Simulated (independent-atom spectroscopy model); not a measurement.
Electron backscattering and penetration of Sc₆InCo₂

Material: Sc₆InCo₂, density 4.543 g/cm³ (from a DFT-relaxed cell). Monte Carlo simulation with 6000 electron tracks, free-atom Dirac elastic cross sections and the Joy-Luo stopping power; no straggling, secondaries or channelling.

Beam tilt 70° from the normal.

```csv
beam (keV),backscatter coefficient,mean exit energy / beam energy,depth holding 99 % of tracks (nm),median deposition depth (nm),radius holding 90 % of exits (nm)
2,0.55,0.76,44,9.2,29
30,0.58,0.82,3500,880,2200
50,0.59,0.83,8300,2200,5000
```

Run: 2.3 s of CPU time on 1 thread of Intel(R) Xeon(R) Processor @ 2.60GHz (shared host), peak memory 0.87 GiB.
